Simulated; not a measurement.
YNi2P2:
```
YNi2P2
1.0
   -1.93953     1.93953     4.70615
    1.93953    -1.93953     4.70615
    1.93953     1.93953    -4.70615
P Ni Y
2 2 1
Direct
  0.37644   0.37644   0.00000
  0.62356   0.62356   0.00000
  0.75000   0.25000   0.50000
  0.25000   0.75000   0.50000
  0.00000   0.00000   0.00000
```

Relaxed with PBE. Special points in fractions of this cell's reciprocal vectors: Γ (0.000, 0.000, 0.000); X (0.000, 0.000, 0.500); P (0.250, 0.250, 0.250); N (0.000, 0.500, 0.000); M (0.500, 0.500, -0.500); S (0.292, 0.708, -0.292); S0 (-0.292, 0.292, 0.292); R (-0.085, 0.085, 0.500); G (0.500, 0.500, -0.085).

List the band energies nearest the Fermi level at these points for PBE (plane waves, PAW).

In eV from the Fermi level; about four levels below and three above (degenerate sets whole), none deeper than 8.9 eV; points with the same levels are listed once.

```json
[
 {"k": "Γ", "below": "-1.76 -1.76 -1.66 -1.21 -0.93", "above": "0.15 0.15 2.44"},
 {"k": "X", "below": "-1.94 -1.91 -0.84 -0.70", "above": "0.86 3.42 3.42"},
 {"k": "P", "below": "-1.93 -1.92 -0.75 -0.75", "above": "0.55 3.96 4.33"},
 {"k": "N", "below": "-2.45 -2.44 -2.24 -1.91 -1.10", "above": "0.05 0.47 0.99"},
 {"k": "M", "below": "-1.47 -1.47 -1.35 -0.93", "above": "0.08 1.32 1.82 1.82"},
 {"k": "S", "below": "-2.25 -1.09 -1.02 -0.85", "above": "1.16 1.42 2.13"},
 {"k": "R", "below": "-1.90 -1.57 -0.83 -0.66", "above": "0.92 3.14 3.27"}
]
```

Space group I4/mmm. The workflow started from an entry of the Crystallography Open Database (COD). Whether it is the stable phase at ambient conditions was not checked. The cell was relaxed with PBE under the symmetry of its start; whether a distortion lowers the energy is not shown. The workflow began spin-polarised and lost its moments. Scalar-relativistic: spin–orbit coupling is off unless named, which matters more the heavier the elements.

Potentials: the later of the program's two PAW sets.
